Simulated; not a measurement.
This input for CsCl-type PaSb was spoiled on purpose:

```yaml
crystal:
  lattice:
    - [3.6658962997, 0.0, 0.0]
    - [0.0, 3.6658962997, 0.0]
    - [0.0, 0.0, 3.6658962997]
  atoms:
    - { symbol: Pa, position: [0.0, 0.0, 0.0], spin: 2.0 }
    - { symbol: Sb, position: [0.5, 0.5, 0.5] }
basis:
  ecutwfc: 420
  ecutrho_ratio: 4
kpoints:
  mp_grid: { grid: [8, 8, 8] }
hamiltonian:
  xc: pbesol
scf:
  max_iter: 75
output:
  forces: true
  stress: true
magnetization:
  spin_polarized: true
```

Launched as:
```sh
dft run input.yaml --threads 4 --pin off --max-ram 4096MiB --backend cpu --events-out ev --progress --plain --runs-dir out
```

Task: What is wrong with it?

Result: No occupation method. Against the sound input: scf.occupations: {"method": "gaussian", "width": 0.05} → null (the cap on iterations is only a precaution).

What the program printed:

```
Error: YAML parse error: `scf.occupations.method` is required: fixed only where the cell keeps a band gap throughout the run, explicit beside scf.occupations.values (under evaluate: without them), else a smearing such as fermi_dirac (scf.occupations.width is optional; its entry in the input reference gives the default)
```

The input was refused before any iteration. Cost: 0.04 s on 4 threads of Arm Neoverse N1, with other jobs on the host, peak memory 0.027 GiB. The run before the change (PBEsol, 420 eV, 8×8×8 mesh) gave:

```tsv
run	P (GPa)	gap on the mesh (eV)	cell moment (μB)	largest force component (eV/Å)
sound	0.0	metal	0.00	0.000
```

The two runs also differ in their start: the sound one had the moments 0.05, 0.00 μB typed, and went on from the state of an earlier run.

This is a trial structure: such lanthanide and actinide compounds mostly take the rock-salt structure.

Of that run: The starting moments died out; a magnetic state reached from other starts isn't excluded.
